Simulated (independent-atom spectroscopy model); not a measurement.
Simulated: angle-resolved photoelectron peak ratio of a uniform film on a substrate, with effective attenuation lengths from TPP-2M inelastic mean free paths (nominal band gaps) corrected for elastic scattering by the single-scattering albedo, Dirac-Hartree-Slater cross sections, magic-angle geometry in the dipole approximation. Angles are from the surface normal. Film Ta (15.89 g/cm³) on Si (2.33 g/cm³), photon energy 1486.7 eV, peaks Ta 4d5/2 (film) and Si 2s (substrate).

Attenuation lengths: 1.52 nm for the film peak in the film, 1.59 nm for the substrate peak in the film and 2.75 nm in the substrate.

**Question.** The model is R = R∞·[1 − exp(−d/(L_f cos θ))]/exp(−d/(L_s cos θ)), with L_f and L_s the lengths of the film and substrate peaks in the film, and R∞ = 5.635 the ratio of the two bulk signals. How thick is the film?

```tsv
emission angle (°)	film/substrate ratio
0	69.5
10	72.5
20	83.0
30	106
40	159
45	212
```

**Answer.** d = 4.1 nm. At normal emission 1 − exp(−d/L_f) = 0.933 and exp(−d/L_s) = 0.0757, which gives R ≈ 69.5.
